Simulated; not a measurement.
# Vacancy on the Mg site of ThMg2 (MgCu2-type structure)

Method: PBE, scalar-relativistic; no spin polarisation; PAW, 420 eV, Γ-centred 3×3×3 mesh, 0.05 eV Gaussian smearing; PAW files: the program's generated set soft_2.

The start was a prototype's sites filled with these elements; the Crystallography Open Database holds the compound in this structure.

One Mg atom is removed from a 2×1×1 supercell (12 sites) at the volume of the relaxed crystal; the cell stays neutral and its atoms are relaxed. The perfect supercell:

```
CELL_PARAMETERS angstrom
0.00000 8.55845 8.55845
4.27923 0.00000 4.27923
4.27923 4.27923 0.00000
ATOMIC_POSITIONS crystal
Th 0.37500 0.75000 0.75000
Th 0.25000 0.50000 0.50000
Mg 0.06250 0.12500 0.12500
Mg 0.31250 0.12500 0.12500
Mg 0.06250 0.62500 0.12500
Mg 0.06250 0.12500 0.62500
Th 0.87500 0.75000 0.75000
Th 0.75000 0.50000 0.50000
Mg 0.56250 0.12500 0.12500
Mg 0.81250 0.12500 0.12500
Mg 0.56250 0.62500 0.12500
Mg 0.56250 0.12500 0.62500
```

Question: What does it cost to form the vacancy, with the atom put into elemental Mg in its standard state?

Answer: 1.35 eV. So small a cell and so coarse a mesh can leave errors of tenths of an eV, and no corrections are included. The vacancy's nearest images are 6.1 Å away.

The relaxed cell with the vacancy (pressure -1.2 GPa against 0.0 GPa without it; gap zero (metallic) against zero (metallic)):

```
CELL_PARAMETERS angstrom
0.00000 8.55845 8.55845
4.27923 0.00000 4.27923
4.27923 4.27923 0.00000
ATOMIC_POSITIONS crystal
Th 0.39338 0.73776 0.73773
Th 0.23130 0.51652 0.50435
Mg 0.06250 0.12500 0.12500
Mg 0.32020 0.12963 0.10034
Mg 0.06250 0.62500 0.12500
Mg 0.06250 0.12500 0.62500
Th 0.89370 0.73348 0.74565
Th 0.73162 0.51224 0.51227
Mg 0.56250 0.12500 0.12500
Mg 0.80480 0.12037 0.14966
Mg 0.56250 0.62500 0.12500
```

A hop into the vacancy was tried too, but its band gave no sound barrier (unconverged, held by symmetry or too near the vacancy's images), so it is left out.

Scalar-relativistic only: spin–orbit splittings of the heavy atoms' levels are missing. The k-mesh is coarse, so small energy differences aren't converged.

Time and hardware: 3 timed runs behind this (inputs of 11 to 12 atoms) took 1.7 s to 3 min of wall time each, on 8 threads (processor not recorded). For example: PBE single point (12 atoms), 1.7 s; PBE relaxation (11 atoms), 27 s. Launch command: `dft run input.yaml --threads 8 --pin off --max-ram 12288MiB --backend cpu --events-out ev --progress --plain --runs-dir out`. This isn't a like-for-like benchmark. The program was a development build.
